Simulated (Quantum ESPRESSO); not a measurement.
## SiO$_{2}$: field gradients at the nuclei

```
O2Si
1.0
   -4.36722     4.36722     2.50191
    4.36722    -4.36722     2.50191
    4.36722     4.36722    -2.50191
Si O
4 8
Direct
  0.40870   0.90670   0.85244
  0.09330   0.94574   0.50200
  0.05426   0.55626   0.14756
  0.44374   0.59130   0.49800
  0.75593   0.19072   0.02261
  0.80928   0.83189   0.56521
  0.16811   0.73332   0.97739
  0.26668   0.24407   0.43479
  0.32839   0.62861   0.29224
  0.37139   0.66363   0.69978
  0.33637   0.03615   0.70776
  0.96385   0.67161   0.30022
```
The geometry is a computed Materials Project entry, not a measured one. It is SiO2 in I-4; whether this form has been observed was not checked. Stability against distortions was not tested. Forces on the atoms reach 0.12 eV/Å at this level.

Computed: field gradients by the PAW reconstruction of the field gradient on a scalar-relativistic PBE ground state (a modified build of Quantum ESPRESSO, JTH datasets), 22.5 Ha, k-mesh 5×5×5 through Γ.

| site | site symmetry | Vzz (a.u.) | η_Q | ∣C_Q∣ (MHz) |
|---|---|---|---|---|
| Si (atoms 1, 2, 3, 4) | 1 | 0.060 | 0.56 | – |
| O1 (atoms 5, 6, 7, 8) | 1 | 0.947 | 0.16 | 5.69 (¹⁷O) |
| O2 (atoms 9, 10, 11, 12) | 1 | 0.921 | 0.19 | 5.54 (¹⁷O) |

Quadrupole moments taken as inputs (sizes, barn, from the tables of PySCF and pymatgen): ¹⁷O 0.0256.

Principal values are ordered |Vxx| ≤ |Vyy| ≤ |Vzz|, η = (Vxx − Vyy)/Vzz, and C_Q = eQVzz/h is given by its size. Cores are frozen. Against all-electron runs on small test molecules, this scheme's |Vzz| missed by −6 % on Si, −2 to +6 % on O.
